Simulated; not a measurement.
**AgAs: settings compared**

The command:

```bash
dft run input.yaml --threads 1 --pin off --max-ram 2560MiB --backend cpu --events-out ev --progress --plain --runs-dir out
```

The input file (plane waves):

```yaml
crystal:
  lattice:
    - [0.0, 2.832373, 2.832373]
    - [2.832373, 0.0, 2.832373]
    - [2.832373, 2.832373, 0.0]
  atoms:
    - { symbol: Ag, position: [0.5, 0.5, 0.5] }
    - { symbol: As, position: [0.0, 0.0, 0.0] }
  symmetry: { tolerance: 0.0003 }
kpoints:
  mp_grid: { grid: [6, 6, 6], shift: [0, 0, 0] }
magnetization:
  spin_polarized: false
scf:
  occupations: { method: cold, width: 0.0612 }
hamiltonian:
  pseudopotentials: { kind: paw }
  xc: r2scan
basis:
  ecutwfc: 500
output:
  forces: true
  stress: true
  eigenvalues: true
relax:
  max_steps: 40
  cell: {}
```

Origin of the cell: a known structure type with other elements, at an estimated volume, so it need not be a known compound.

Output of this run (shortened):

```
Pseudopotentials: kind: paw
Pseudopotential: Ag, paw, valence charge 19, recommended cutoff 500 eV (meta_gga), Ag.paw
Pseudopotential: As, paw, valence charge 15, recommended cutoff 500 eV (meta_gga), As.paw
Functional definition: r2SCAN
  exchange = r2scan_x(k0 = k0, k1 = k1, a1 = a1)
  correlation = r2scan_c
Crystal: 2 atoms, lattice volume = 45.445 Å³
Basis set: ecut = 500 eV, 1139 PW (Γ), exchange–correlation on 120×120×120 points (64 copies of the dense FFT grid, shifted against one another)
Bands: 21, of which v1, the nominal top of the filled ones, is band 17 counted from 1 (16 counted from 0)
Symmetry: 48 space group operations
Space group: Fm-3m (ITA 225), of the structure as read, at distance tolerance 1.1e-3 Å
[… 7 lines left out …]
Initial density: superposition of atomic densities (neutral atoms: chi_scale 0, normalization atom), corrected by the library's trained network
Functional: x = r2scan, c = r2scan; τ floored in thin density (d = 2e-4 eV/Å³)
SCF iter   1: F=—  HF=-12467.679701 eV  Δρ=6.65e-3  dr2=1.65e-2  dr2_τ=2.21e-3
SCF iter   2: F=—  HF=-12467.688141 eV  S|Δr|=    0.00e0  Δρ=5.90e-3  dr2=1.27e-2  dr2_τ=7.99e-4  defer=5
SCF iter   3: F=—  HF=-12467.684073 eV  S|Δr|=    0.00e0  Δρ=7.85e-4  dr2=2.94e-4  dr2_τ=1.07e-5  defer=5
SCF iter   4: F=—  HF=-12467.684157 eV  S|Δr|=    0.00e0  Δρ=2.08e-4  dr2=3.03e-5  dr2_τ=4.90e-7  defer=5
SCF iter   5: F=—  HF=-12467.684150 eV  S|Δr|=    0.00e0  Δρ=8.01e-5  dr2=1.90e-6  dr2_τ=1.99e-7  defer=5
SCF iter   6: F=—  HF=-12467.684150 eV  S|Δr|=    0.00e0  Δρ=3.82e-5  dr2=8.17e-7  dr2_τ=2.56e-8  defer=5
SCF iter   7: F=—  HF=-12467.684151 eV  S|Δr|=    0.00e0  Δρ=1.39e-5  dr2=1.18e-7  dr2_τ=1.93e-9  defer=5
SCF iter   8: F=-12467.684151 eV  HF=-12467.684151 eV  S|Δr|=    0.00e0  Δρ=2.05e-6  dr2=2.73e-9  dr2_τ=4.43e-11
relax step   1: F+E_penalty+E_count = -12467.684151 eV  Δ(F+E_penalty+E_count) = +0.000e0 eV  max|allowed force component| = 0.0 eV/Å  Δτ_max = 0.0000 Å  P = -8.922 GPa  Ω = 45.445 Å³  (8 SCF […]
relax step   2: F+E_penalty+E_count = -12467.881886 eV  Δ(F+E_penalty+E_count) = -1.977e-1 eV  max|allowed force component| = 0.0 eV/Å  Δτ_max = 0.0000 Å  P = +0.550 GPa  Ω = 39.117 Å³  energ […]
relax step   3: F+E_penalty+E_count = -12467.882151 eV  Δ(F+E_penalty+E_count) = -2.650e-4 eV  max|allowed force component| = 0.0 eV/Å  Δτ_max = 0.0000 Å  P = -0.183 GPa  Ω = 39.435 Å³  energ […]
relax step   4: F+E_penalty+E_count = -12467.882221 eV  Δ(F+E_penalty+E_count) = -6.981e-5 eV  max|allowed force component| = 0.0 eV/Å  Δτ_max = 0.0000 Å  P = -0.003 GPa  Ω = 39.356 Å³  energ […]
relax step   5: F+E_penalty+E_count = -12467.881102 eV  Δ(F+E_penalty+E_count) = +1.120e-3 eV  max|allowed force component| = 0.0 eV/Å  Δτ_max = 0.0000 Å  P = -0.028 GPa  Ω = 39.356 Å³  stress off target by 2.80e-2 GPa […]
SCF 5 converged in 7 iterations: F = -12467.881102 eV  dr2 = 1.49e-11
basis re-selected at this cell: Δ(F+E_penalty+E_count) = +1.120e-3 eV, ΔP = -0.025 GPa vs the last step (what re-selecting the basis moved, of the pressure what is left beyond the Pulay corre […]
SCF converged after 7 iterations
Stability not checked: this state was not tested for a lower state beside it, because cold or Methfessel-Paxton smearing, or corrected tetrahedra, fill the levels in a way that the test cannot read (fill_not_monotonic; […]
Free energy (F): -12467.881102 eV
Harris-Foulkes:  -12467.881102 eV  (|F-HF|=7.28e-12)
Internal energy: -12467.879180 eV  (E = F + TS)
E sigma→0 (E₀):  -12467.880461 eV
Entropy (-TS):   -0.001922 eV (-0.961 meV/atom)
Fermi energy:    12.974833 eV
--- Per-component energies (eV) ---
  E_band       = -545.170505
  E_kinetic    = 629.226702
  E_local      = -4091.547397  (includes V_loc(G=0)·N_el)
  E_nonlocal   = -589.382099
  E_hartree    = 2017.549847
  E_xc         = -252.172357
  E_vxc        = -346.923465  (∫ρ·V_xc dr)
  E_paw        = -5768.804501  (= ΣΔE_a)
  E_vpaw       = -205.125453  (= ΣTr[D̂ρ^β])
  E_aug_tail   = 0.000053  (compensation charges beyond the density's cutoff)
  E_vtau       = 23.481402  (kinetic-family band-sum trace: ∫τ·v_τ [+ j·A + Jᵃ·Aᵃ] dr)
  E_ewald      = -4410.782710
  E_core_change = -1.966718  (= ΣΔE_core)
  E_smearing   = -0.001922  (= −TS)
  Σ components = -12467.881102   (vs F -12467.881102, Δ=0.00e0)
--- Forces (eV/Å), atoms counted from 1 ---
  atom   1  Ag     0.000000     0.000000     0.000000
  atom   2  As     0.000000    -0.000000    -0.000000
  max |Σ_I F_I| component: 0.0 eV/Å
--- Stress (GPa, compression-positive) ---
       -0.028046       0.000000       0.000000
        0.000000      -0.028046       0.000000
        0.000000       0.000000      -0.028046
  P = ⅓ Tr σ = -0.0280 GPa (-0.280 kbar)
--- Relaxed structure (4 steps of the walk, 4 accepted, 1 SCFs on fresh bases) ---
  F+E_penalty+E_count = -12467.881102 eV   max|allowed force component| = 0.0 eV/Å   (the final SCF, on the basis selected at the relaxed cell)
  cell:  # Å, volume = 39.3556 Å³
    - [0.0, 2.699762, 2.699762]
    - [2.699762, 0.0, 2.699762]
    - [2.699762, 2.699762, 0.0]
  atoms:
    - { symbol: Ag, position: [0.5, 0.5, 0.5] }
    - { symbol: As, position: [0.0, 0.0, 0.0] }
```

The same input was run again with these changes:

1. `hamiltonian.xc` r2scan → revpbe
2. `hamiltonian.hubbard` default → { sites: [{ species: Ag, l: d, u_eff: 5.0 }], double_counting: fll }
3. `scf.lower_state_search` default → light; `scf.algorithm` default → density_mixing
4. `relax.max_steps` 40 → 1; `scf.max_iter` default → 100

```json
{"run": "base", "end": "converged", "SCF iterations": "30", "volume (Å³/atom)": "19.68", "max force component (eV/Å)": "0.000", "moment (μB)": "–", "ΔE(σ→0) (meV/atom)": "0"}
{"run": "1", "end": "converged", "SCF iterations": "31", "volume (Å³/atom)": "20.63", "max force component (eV/Å)": "0.000", "moment (μB)": "–", "ΔE(σ→0) (meV/atom)": "–"}
{"run": "2", "end": "converged", "SCF iterations": "44", "volume (Å³/atom)": "20.28", "max force component (eV/Å)": "0.000", "moment (μB)": "–", "ΔE(σ→0) (meV/atom)": "–"}
{"run": "3", "end": "converged", "SCF iterations": "30", "volume (Å³/atom)": "19.68", "max force component (eV/Å)": "0.000", "moment (μB)": "–", "ΔE(σ→0) (meV/atom)": "0.00"}
{"run": "4", "end": "relaxation steps ran out", "SCF iterations": "10", "volume (Å³/atom)": "–", "max force component (eV/Å)": "–", "moment (μB)": "–", "ΔE(σ→0) (meV/atom)": "–"}
```

Energies are compared only where functional, datasets, charge and starting cell are the same.

Caveats of the base run: the k mesh is coarse if the cell is a metal; the relaxation held the start's symmetry, so the end may be a saddle point.


The base run took 9.8 s of wall time on 1 CPU thread(s) of a shared host, from the program's own first density.
